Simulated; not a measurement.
# SiP₂ and its competing phases

Method: DFT PBE, scalar-relativistic, plane waves, PAW. All cells share a 420 eV cutoff and Γ-centred k meshes spaced at most about 0.3 Å⁻¹ (about 0.25 or finer for metals, 2π included). No spin polarisation.

Energies over the elements count from the elements' standard structures at the same level, with no fitted energy shifts. The references include black phosphorus.

All energies are static (0 K, no zero-point motion). No dispersion correction is applied, so the spacing and binding between layers, chains or molecules are poorly described (Pbam), and this can change margins and order among such cells. The reference form of P is held partly by dispersion forces, which this level lacks.

The competitors are the elements and 2 reference phases of this chemical system (from databases or known types: SiP, SiP2), relaxed at the same level; other known phases may be missing.

The candidate was reached from: random cell.

```xyz
3
Lattice="-2.3700 2.3700 2.3354 2.3700 -2.3700 2.3354 2.3700 2.3700 -2.3354" Properties=species:S:1:pos:R:3 pbc="T T T"
Si    0.0000    0.0000    2.3354
P     0.0000    2.3700    0.0000
P     2.3700    0.0000    0.0000
```

Question: Where does it stand against these competitors?

Answer: Not the lowest form: another structure of the same formula lies lower. Its formation energy is 0.614 eV/atom. The lowest competing phase at this composition is this:

```json
{"phase": "SiP2", "space group": "Pbam (No. 55)", "source": "Materials Project", "share of atoms": "1.0000", "ΔE_f (eV/atom)": "-0.151"}
```

The candidate lies 0.77 eV/atom above this phase (0.76 eV/atom from unrounded values). The candidate matches no cell in the subsets of the Crystallography Open Database and the Materials Project at hand. A phase this far over the hull is unlikely to be made. 
